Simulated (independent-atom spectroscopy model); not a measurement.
Angle-resolved photoemission from 0.9 nm ZrO₂ on Al₂O₃

Calculated: angle-resolved photoelectron peak ratio of a uniform film on a substrate, with effective attenuation lengths from TPP-2M inelastic mean free paths (nominal band gaps) corrected for elastic scattering by the single-scattering albedo, Dirac-Hartree-Slater cross sections, magic-angle geometry in the dipole approximation. Angles are from the surface normal. Film ZrO₂ (5.63 g/cm³) on Al₂O₃ (3.95 g/cm³), photon energy 1486.7 eV, peaks Zr 3p3/2 (film) and Al 2s (substrate).

Attenuation lengths: 1.84 nm for the film peak in the film, 2.13 nm for the substrate peak in the film and 2.81 nm in the substrate.

The ratio is R = R∞·[1 − exp(−d/(L_f cos θ))]/exp(−d/(L_s cos θ)), with L_f and L_s the first two lengths and R∞ = 2.631 the ratio of the bulk signals, which holds the third.

```
emission angle (°)  film/substrate ratio
                 0                  1.55
                10                  1.58
                20                  1.67
                30                  1.85
                40                  2.16
                45                  2.39
                50                  2.71
                55                  3.16
```
